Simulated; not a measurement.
A generator proposed this cell of Co4Ru.

```cif
data_structure
_symmetry_space_group_name_H-M 'P 1'
_symmetry_Int_Tables_number 1
_cell_length_a 4.3296
_cell_length_b 4.3296
_cell_length_c 4.3296
_cell_angle_alpha 99.594
_cell_angle_beta 99.594
_cell_angle_gamma 131.810
_cell_volume 55.22
loop_
_atom_site_label
_atom_site_type_symbol
_atom_site_fract_x
_atom_site_fract_y
_atom_site_fract_z
_atom_site_occupancy
Co1 Co 0.70000 0.90000 0.60000 1
Co2 Co 0.90000 0.30000 0.20000 1
Co3 Co 0.10000 0.70000 0.80000 1
Co4 Co 0.30000 0.10000 0.40000 1
Ru1 Ru 0.50000 0.50000 0.00000 1
```

Computed with DFT PBE, scalar-relativistic, plane waves, PAW. Cutoff 420 eV; k points 6×6×6 on the computed 5-atom cell (Γ-centred); Gaussian smearing, width 0.10 eV; collinear spin from starting moments 3.0 3.0 3.0 3.0 0.0 μB.

Energies over the elements count from the elements' standard structures at the same level, with no fitted energy shifts.

Task: What does a single point on this coarse mesh give?

Result: The pressure is 5.6 GPa (the mean over three directions, positive in compression), the largest force is 0.25 eV/Å, and the energy is +0.14 eV/atom against the elements. The shortest distance is 2.50 Å.

Task: Is it a good guess?

Result: A good one: relaxing gains under 0.1 eV/atom (the start's value is from the coarse mesh, so the gain is rough) in 10 ionic steps and ends at +0.13 eV/atom on the finer mesh. The symmetry stays I4/m (No. 87). The volume per atom grows by 2.8 %, from 11.0 to 11.3 Å³. The shortest distance goes from 2.50 Å (Co–Ru and Co–Co) to 2.49 Å (Co–Co). Conventional cell: a = 5.651 Å, c = 3.554 Å. Co is surrounded by 9 Co at 2.49–2.55 Å and 3 Ru at 2.52–2.53 Å; Ru is surrounded by 12 Co at 2.52–2.53 Å.

The last run used collinear spin, a 12×12×12 mesh for its 5-atom cell and Gaussian smearing of 0.10 eV. Another magnetic order may lie lower. The relaxation can't lower the symmetry of the start, and the grade says only how near the guess is to its own end. A structure relaxed within its symmetry needn't be a true minimum.

Wall-clock times with 5 atoms in the input, where recorded: PBE single point, 8.2 s; PBE cell relaxation (2 runs), 29 s to 2.8 min each. They ran on 4 threads of Intel Xeon at 2.7 GHz. Launch command: `dft run input.yaml --threads 4 --pin off --max-ram 8192MiB --backend cpu --events-out ev --progress --plain --runs-dir out`. This isn't a like-for-like benchmark. The hosts were shared, so the times are rough. The program was a development build.
